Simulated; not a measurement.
VAs$_{4}$Si$_{2}$:
```
CELL_PARAMETERS angstrom
      3.61263     0.00000     0.00000
     -1.80632     3.12863     0.00000
      0.00000     0.00000    46.00000
ATOMIC_POSITIONS crystal
  As 0.33333 0.66667 0.39477
  Si 0.66667 0.33333 0.41833
  As 0.66667 0.33333 0.46898
  V  0.00000 0.00000 0.50000
  As 0.66667 0.33333 0.53102
  Si 0.66667 0.33333 0.58167
  As 0.33333 0.66667 0.60523
```
The run is spin-polarised; directions of the spins, atom by atom: 0 0 0 ↑ 0 0 0.
The layer is periodic in x and y and isolated along z.

Relaxed with r²SCAN+D4.

Problem. All from r²SCAN+D4 in a plane-wave PAW code, unless another level is named. Give the electron affinity (Kohn–Sham).

Solution. 5.16 eV.

Problem. Predict the electron effective mass, in the valley at K.

Solution. 0.30 mₑ.

Space group P-6m2 (MA2Z4 (prismatic core, outer Z over the empty site)-type). The layer was typed in or built on a layer type; whether it exists free-standing was not checked. The cell was relaxed with r²SCAN+D4 under the symmetry of its start; its stability against distortions is not shown here. Spin order of the final state: ferromagnetic, the only order run, not a proven ground state. The cell computed holds one magnetic atom, so no antiferromagnetic order was within reach. Other orbital occupations within this spin state were not tried. Scalar-relativistic: spin–orbit coupling is off unless named, which matters more the heavier the elements.

Potentials: the later of the program's two PAW sets.

Edges and masses are those of Kohn–Sham bands, whose gap is no quasiparticle gap.
